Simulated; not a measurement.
LiBr (rock salt, Fm-3m) under volume change, PBEsol (plane waves, PAW), scaled uniformly.

| V (Å³/atom) | E − E(relaxed) (meV/atom) | P (GPa) | gap on the k-mesh (eV) |
|---|---|---|---|
| 18.021 | 17.1 | 3.35 | 5.46 |
| 18.615 | ___ | ___ | ___ |
| 19.209 | 1.7 | 0.94 | 5.13 |
| 19.804 | 0.0 | 0.00 | 4.98 |
| 20.398 | 1.5 | -0.80 | 4.85 |
| 20.992 | 5.8 | -1.48 | 4.73 |
| 21.586 | ___ | ___ | ___ |

Complete the blanks.


- 21.586, E − E(relaxed) (meV/atom): 12.4
- 21.586, P (GPa): -2.06
- 21.586, gap on the k-mesh (eV): 4.62
- 18.615, E − E(relaxed) (meV/atom): 7.2
- 18.615, P (GPa): 2.04
- 18.615, gap on the k-mesh (eV): 5.29

What does a third-order Birch–Murnaghan fit give for V₀, B₀ and B′?

V₀ = 19.80 Å³/atom, B₀ = 28.8 GPa, B′ = 4.4.

How does the gap respond to pressure near equilibrium?

dE_g/d ln V ≈ -4.6 eV, so dE_g/dP = −(dE_g/d ln V)/B₀ ≈ 160 meV/GPa (for the gap sampled on this mesh).

Symmetry was held in the PBEsol relaxation. Scalar-relativistic: spin–orbit coupling is off unless named, which matters more the heavier the elements.

Potentials: the later of the program's two PAW sets.
